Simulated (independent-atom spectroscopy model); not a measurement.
Calculated: angle-resolved photoelectron peak ratio of a uniform film on a substrate, with effective attenuation lengths from TPP-2M inelastic mean free paths (nominal band gaps) corrected for elastic scattering by the single-scattering albedo, Dirac-Hartree-Slater cross sections, magic-angle geometry in the dipole approximation. Angles are from the surface normal. Film Hf (12.67 g/cm³) on Si (2.33 g/cm³), photon energy 1486.7 eV, peaks Hf 4d5/2 (film) and Si 2s (substrate).

Attenuation lengths: 1.86 nm for the film peak in the film, 1.93 nm for the substrate peak in the film and 2.75 nm in the substrate.

Question: The model is R = R∞·[1 − exp(−d/(L_f cos θ))]/exp(−d/(L_s cos θ)), with L_f and L_s the lengths of the film and substrate peaks in the film, and R∞ = 5.353 the ratio of the two bulk signals. How thick is the film?

```csv
emission angle (°),film/substrate ratio
0,2.17
10,2.21
20,2.34
30,2.58
40,2.99
45,3.30
50,3.72
55,4.31
```

Answer: d = 0.64 nm. At normal emission 1 − exp(−d/L_f) = 0.291 and exp(−d/L_s) = 0.718, which gives R ≈ 2.17.
